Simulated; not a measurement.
Au2Pt:
```
CELL_PARAMETERS angstrom
      4.64865     0.00000     0.00000
     -2.32433     4.02585     0.00000
      0.00000     0.00000    26.00000
ATOMIC_POSITIONS crystal
  Au 0.33333 0.66667 0.50000
  Au 0.66667 0.33333 0.50000
  Pt 0.00000 0.00000 0.50000
```
Free-standing layer in the xy plane with vacuum along z and no interaction between images.

Relaxed with PBE.

Task: All from DFT-PBE with PAW potentials, unless another level is named. Give the electronic character.

Result: metallic.

Task: Give the work function.

Result: 6.08 eV.

Task: Give the gap with spin–orbit coupling.

Result: none.

Space group P6/mmm. The layer was typed in or built on a layer type; whether it exists free-standing was not checked. It is flat by the symmetry kept. Symmetry was held in the PBE relaxation; whether a distortion lowers the energy is not shown. No spin polarisation was allowed. Scalar-relativistic: spin–orbit coupling is off unless named, which matters more the heavier the elements.

Potentials: the later of the program's two PAW sets.
